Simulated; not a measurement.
Here is the system:

TiC:
```xyz
2
Lattice="0.0000 2.1465 2.1465 2.1465 0.0000 2.1465 2.1465 2.1465 0.0000" Properties=species:S:1:pos:R:3 pbc="T T T"
Ti     0.0000     0.0000     0.0000
C      2.1465     2.1465     2.1465
```

This is the PBEsol-relaxed structure.

Question: All from the unnamed program at the PBEsol level (PAW), unless another level is named. Give the electronic character.

Answer: metallic (no gap).

Question: And the density of states at the Fermi level?

Answer: 0.13 states/eV per atom (mean over ±0.08 eV).

Question: Next, the formation energy from the elements (no fitted shifts)?

Answer: -0.91 eV/atom.

Space group Fm-3m (rock salt). The cell was relaxed with PBEsol under the symmetry of its start; of distortions, only those at the zone centre were tested. The run is not spin-polarised. The references are the lowest solids computed at this level, not always the standard phases.

Potentials: the earlier of the program's two PAW sets. The files were generated under PBE; for other functionals the program regenerates the frozen cores, and for LDA and PBEsol the local potential too.
